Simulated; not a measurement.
Input file for the program:

Input:
```yaml
crystal:
  lattice:
    - [0.0, 2.8791761811, 2.8791761811]
    - [2.8791761811, 0.0, 2.8791761811]
    - [2.8791761811, 2.8791761811, 0.0]
  atoms:
    - { symbol: Ga, position: [0.0, 0.0, 0.0] }
    - { symbol: Ga, position: [0.25, 0.25, 0.25] }
kpoints:
  mp_grid: { grid: [12, 12, 12] }
  band_path:
    path:
      - [[0.0, 0.0, 0.0], [0.5, 0.0, 0.5], [0.625, 0.25, 0.625]]  # Γ-X-U
      - [[0.375, 0.375, 0.75], [0.0, 0.0, 0.0], [0.5, 0.5, 0.5], [0.5, 0.25, 0.75], [0.5, 0.0, 0.5]]  # K-Γ-L-W-X
    npoints: 18
basis: { xc_grid: 2 }
hamiltonian:
  xc: pbesol
  pseudopotentials: { kind: paw }
scf:
  n_extra_bands: 8
  convergence: { dr2_threshold: 0.0000000001 }
  occupations: { method: gaussian, width: 0.1 }
checkpoint: { write: metal.run }
output:
  forces: true
  stress: true
  eigenvalues: true
  cutoff_correction: 700 eV
  dos:
    e_range: [-15.0, 12.0]
    de: 0.05
    nscf_kmesh: { grid: [19, 19, 19] }
    projected: { site_lists: { cell: [Ga] } }
```

Output (shortened):

```
Pseudopotential: Ga, paw, valence charge 13
Functional definition: PBEsol
Crystal: 2 atoms, lattice volume = 47.735 Å³
Basis set: ecut = 420 eV, 941 PW (Γ), exchange–correlation on 60×60×60 points (8 copies of the dense FFT grid, shifted against one another)
Bands: 21, of which v1, the nominal top of the filled ones, is band 13 counted from 1 (12 counted from 0)
Symmetry: 48 space group operations
Space group: Fd-3m (ITA 227), of the structure as read, at distance tolerance 3.6e-5 Å
k-points: 72 of 1728
SCF iter   1: F=—  HF=-7485.731772 eV  |F-HF|=—  |Δ(HF+E_count)|=         —  Δρ=1.48e-3  dr2=8.17e-4  ethr=1.77e-3  ⟨swp⟩=5.3  Hψ=7197  notcnv=0  defer=99
preconditioner: auto → LDOS
SCF iter   2: F=—  HF=-7485.731868 eV  |F-HF|=—  |Δ(HF+E_count)|=   9.61e-5  Δρ=1.11e-3  dr2=3.42e-4  ethr=3.14e-6  ⟨swp⟩=2.0  Hψ=3020  notcnv=0  defer=103
SCF iter   3: F=—  HF=-7485.731879 eV  |F-HF|=—  |Δ(HF+E_count)|=   1.13e-5  Δρ=5.50e-4  dr2=7.81e-5  ethr=1.32e-6  ⟨swp⟩=2.0  Hψ=2243  notcnv=0  defer=103
SCF iter   4: F=—  HF=-7485.731781 eV  |F-HF|=—  |Δ(HF+E_count)|=   9.83e-5  Δρ=1.21e-4  dr2=4.77e-6  ethr=3.00e-7  ⟨swp⟩=2.0  Hψ=2050  notcnv=0  defer=103
SCF iter   5: F=—  HF=-7485.731784 eV  |F-HF|=—  |Δ(HF+E_count)|=   3.87e-6  Δρ=6.02e-5  dr2=1.13e-6  ethr=1.83e-8  ⟨swp⟩=2.0  Hψ=2230  notcnv=0  defer=103
SCF iter   6: F=—  HF=-7485.731781 eV  |F-HF|=—  |Δ(HF+E_count)|=   3.79e-6  Δρ=1.43e-5  dr2=5.61e-8  ethr=4.33e-9  ⟨swp⟩=2.9  Hψ=2244  notcnv=0  defer=103
SCF iter   7: F=—  HF=-7485.731781 eV  |F-HF|=—  |Δ(HF+E_count)|=   1.82e-8  Δρ=1.13e-6  dr2=3.69e-10  ethr=2.16e-10  ⟨swp⟩=2.0  Hψ=2050  notcnv=0  defer=103
SCF iter   8: F=-7485.731781 eV  HF=-7485.731781 eV  |F-HF|=1.82e-12  |Δ(HF+E_count)|=  4.00e-11  Δρ=5.71e-8  dr2=9.19e-13  ethr=1.00e-12  ⟨swp⟩=7.9  Hψ=7075  notcnv=0
SCF 1 converged in 8 iterations: F = -7485.731781 eV  dr2 = 9.19e-13
NSCF: frozen V_eff on 110 k-points
NSCF: frozen V_eff on 220 k-points
SCF converged after 8 iterations
Free energy (F): -7485.731781 eV
Harris-Foulkes:  -7485.731781 eV  (|F-HF|=1.82e-12)
Internal energy: -7485.724856 eV  (E = F + TS)
E sigma→0 (E₀):  -7485.728318 eV
Entropy (-TS):   -0.006925 eV (-3.462 meV/atom)
Estimated correction to a cutoff of 700 eV: -0.002388 eV
Fermi energy:    6.097486 eV
--- Per-component energies (eV) ---
  E_band       = -155.249867
  E_kinetic    = 229.897792
  E_local      = -4210.366724  (includes V_loc(G=0)·N_el)
  E_nonlocal   = 845.493389
  E_hartree    = 1952.391473
  E_xc         = -137.336352
  E_vxc        = -116.194197  (∫ρ·V_xc dr)
  E_paw        = -3891.012861  (= ΣΔE_a)
  E_vpaw       = -808.862826  (= ΣTr[D̂ρ^β])
  E_aug_tail   = -0.000193  (compensation charges beyond the density's cutoff)
  E_ewald      = -2276.517335
  E_core_change = 1.725956  (= ΣΔE_core)
  E_smearing   = -0.006925  (= −TS)
  E_closure    =  0.000000  (closes the sum)
  Σ components = -7485.731781   (vs F -7485.731781, Δ=0.00e0)
  [band-id]    e_kinetic+e_local+e_nonlocal+2·e_hartree+e_vxc+e_vpaw+e_augmentation_tail = -155.249812   (vs E_band -155.249867, Δ=5.47e-5)
--- Forces (eV/Å), atoms counted from 1 ---
  atom   1  Ga     0.00000000     0.00000000     0.00000000
  atom   2  Ga     0.00000000     0.00000000     0.00000000
  max |Σ_I F_I| component: 3.47e-17 eV/Å
--- Stress (GPa, compression-positive) ---
       -0.000058       0.000000       0.000000
        0.000000      -0.000058       0.000000
        0.000000       0.000000      -0.000058
  P = ⅓ Tr σ = -0.0001 GPa (-0.001 kbar)
--- Band table (eV; the first three rows and the last of 72) ---
  k-point 0: bands = ["-8.6348", "-8.6348", "-8.6348", "-8.5886", "-8.5886", "-8.2387", "-8.2387", "-8.2387", "-8.1735", "-8.1735", "-3.5150", "9.0368", "9.0368", "9.0368", "10.1535", "11.0714", "11.0714", "11.0714", "13.9635", "17.4564", "17.4564"]
  k-point 1: bands = ["-8.6437", "-8.6437", "-8.6333", "-8.5764", "-8.5764", "-8.2437", "-8.2437", "-8.2419", "-8.1698", "-8.1698", "-3.4268", "7.7905", "8.8290", "8.8290", "10.4359", "11.3327", "11.3327", "11.7309", "14.5040", "16.6273", "16.6273"]
  k-point 2: bands = ["-8.6568", "-8.6568", "-8.6293", "-8.5547", "-8.5547", "-8.2541", "-8.2541", "-8.2506", "-8.1624", "-8.1624", "-3.1639", "6.0881", "8.4203", "8.4203", "10.1233", "11.8297", "11.8297", "13.1006", "15.4510", "16.0242", "16.0242"]
  k-point 71: bands = ["-8.7107", "-8.7107", "-8.4958", "-8.4958", "-8.3991", "-8.3991", "-8.3387", "-8.3387", "-8.1030", "-8.1030", "0.7056", "0.7056", "4.5520", "4.5520", "12.7865", "12.7865", "13.0620", "13.0620", "19.6290", "19.6290", "21.0200"]
```

Cost: about 13 core-seconds (a rough figure) on shared cores.

The start of the workflow was typed in or built on a structure type; neither database checked (COD, Materials Project) lists it. It is not the phase usual at ambient conditions (space group No. 64). The PBEsol relaxation kept the symmetry of its start. At this level the phase is mechanically unstable. The volume moved by -22 % from the start of the relaxation. Scalar-relativistic: spin–orbit coupling is off unless named, which matters more the heavier the elements.

Potentials: the later of the program's two PAW sets.

The program is a plane-wave DFT code.
